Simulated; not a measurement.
AlInSb2:
```yaml
crystal:
  lattice:
    - [2.23994, 1.29323, 7.31276]
    - [-2.23994, 1.29323, 7.31276]
    - [0.00000, -2.58646, 7.31276]
  atoms:
    - { symbol: Al, position: [0.99951, 0.99951, 0.99951] }
    - { symbol: In, position: [0.50065, 0.50065, 0.50065] }
    - { symbol: Sb, position: [0.12071, 0.12071, 0.12071] }
    - { symbol: Sb, position: [0.62914, 0.62914, 0.62914] }
```

Relaxed with PBEsol. Special points in fractions of this cell's reciprocal vectors: Γ (0.000, 0.000, 0.000); T (0.500, 0.500, 0.500); H2 (0.812, 0.188, 0.500); H0 (0.500, -0.188, 0.188); L (0.500, 0.000, 0.000); S0 (0.344, -0.344, 0.000); S2 (0.656, 0.000, 0.344); F (0.500, 0.000, 0.500).

**Question.** List the band energies nearest the valence-band maximum at these points for DFT-PBEsol with spin–orbit coupling with PAW potentials.

**Answer.** In eV from the valence-band maximum; about four levels below and three above (degenerate sets whole), none deeper than 8.9 eV; points with the same levels are listed once.

| k | below | above |
|---|---|---|
| Γ | -0.16 -0.16 0.00 0.00 | 0.18 0.18 0.59 0.59 |
| T | -0.86 -0.86 -0.38 -0.38 | 0.65 0.65 1.14 1.14 |
| H2 | -2.20 -2.14 -2.03 -2.01 | 1.45 1.51 1.85 |
| L | -2.22 -2.22 -1.81 -1.81 | 1.16 1.16 1.78 1.78 |
| S0 | -2.32 -2.22 -2.01 -1.98 | 1.36 1.38 2.48 |
| F | -1.49 -1.49 -1.06 -1.06 | 0.41 0.41 0.91 0.91 |

Space group R3m. The first step of the workflow began from a Materials Project structure, measured or hypothetical; the Crystallography Open Database copy checked does not list it. With Al and In taken as one species the cell has the higher symmetry F-43m, so it may be an ordered model of a mixed-site phase. Whether it is the stable phase at ambient conditions was not checked. The cell was relaxed with PBEsol under the symmetry of its start; of distortions, only those at the zone centre were tested.

Potentials: the later of the program's two PAW sets.
